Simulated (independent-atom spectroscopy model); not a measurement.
**X-ray reflectivity of Bi₂Se₃ / InP**

Calculated: specular X-ray reflectivity by Parratt recursion with Névot-Croce roughness and Henke factors; no beam divergence or background; θ is the grazing angle of incidence, not 2θ. Photon energy 10000 eV; layers from the top.

```tsv
layer	density (g/cm³)	thickness (nm)	roughness of its top (nm)
Bi₂Se₃	6.67	16.8	0.42
InP	4.81	substrate	0.77
```

```csv
θ (°),log₁₀ R
0.1,-0.02
0.15,-0.04
0.2,-0.06
0.25,-0.18
0.3,-0.78
0.35,-1.52
0.4,-1.58
0.45,-1.93
0.5,-2.36
0.55,-2.39
0.6,-2.48
0.65,-2.80
0.7,-3.04
0.75,-3.02
0.8,-3.12
0.85,-3.38
0.9,-3.56
0.95,-3.55
1,-3.63
1.05,-3.84
1.1,-4.00
1.15,-4.01
1.2,-4.07
1.25,-4.24
1.3,-4.39
1.35,-4.43
1.4,-4.49
1.45,-4.62
1.5,-4.76
1.55,-4.82
1.6,-4.88
1.65,-5.00
1.7,-5.12
1.75,-5.20
1.8,-5.27
1.85,-5.36
1.9,-5.48
1.95,-5.57
2,-5.64
2.05,-5.73
2.1,-5.84
2.15,-5.93
2.2,-6.01
2.25,-6.10
2.3,-6.20
2.35,-6.30
2.4,-6.39
2.45,-6.48
2.5,-6.58
2.55,-6.68
```

The reflectivity stays below one half from 0.3° on. Away from its ends the grid shows no minima deeper than 0.02 in log₁₀ R, and log₁₀ R is -6.7 at 2.55°.
